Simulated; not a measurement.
NbC (rock salt)

```
CELL_PARAMETERS angstrom
      0.00000     2.24093     2.24093
      2.24093     0.00000     2.24093
      2.24093     2.24093     0.00000
ATOMIC_POSITIONS crystal
  C  0.00000 0.00000 0.00000
  Nb 0.50000 0.50000 0.50000
```

The slice is a {111} plane (indices of the conventional cell) through the point (0.500, 0.500, 0.500) (fractional), spanned by u = [100] and v = [-1 2 0] in vectors of this cell: u (3.17 Å) and v (5.49 Å, at 90° to u). It covers one period; positions are fractions (u, v).

Method: r2SCAN (plane waves to 500 eV, PAW, scalar-relativistic). k mesh 18×18×18. Inside the PAW spheres the values are not all-electron values, and peaks at nuclei hang on which shells count as valence. NbC is run without spin polarisation. NbC was relaxed with its symmetry unable to fall.

### Question
Sketch the electron localisation function (ELF) on this plane as a map.

### Answer
```
|xxxx996600002200006699xx|
|999988220011331100228899|
|665522000033443300002255|
|000000002233333322000000|
|111111111111111111111111|
|333322000000000000002233|
|443300002255665522000033|
|331100228899999988220011|
|2200006699xxxxxx99660000|
|1100007799xxxxxx99770000|
|2200006699xxxxxx99660000|
|331100228899999988220011|
|443300002255665522000033|
|333322000000000000002233|
|111111111111111111111111|
|000000002233333322000000|
|665522000033443300002255|
|999988220011331100228899|
|xxxx996600002200006699xx|
|xxxx997700001100007799xx|
```
Scale: ten equal steps from 0.13 (start of '0') to 0.78 (end of '9'), in the order '0123456789'. Values: electron localisation function (ELF). The map has 12 points along u (two characters each, u = 0 at the left) and 20 along v (v = 0 in the bottom row). Points within 0.4 Å of a nucleus are blanked (x), as the pseudised field means little there.
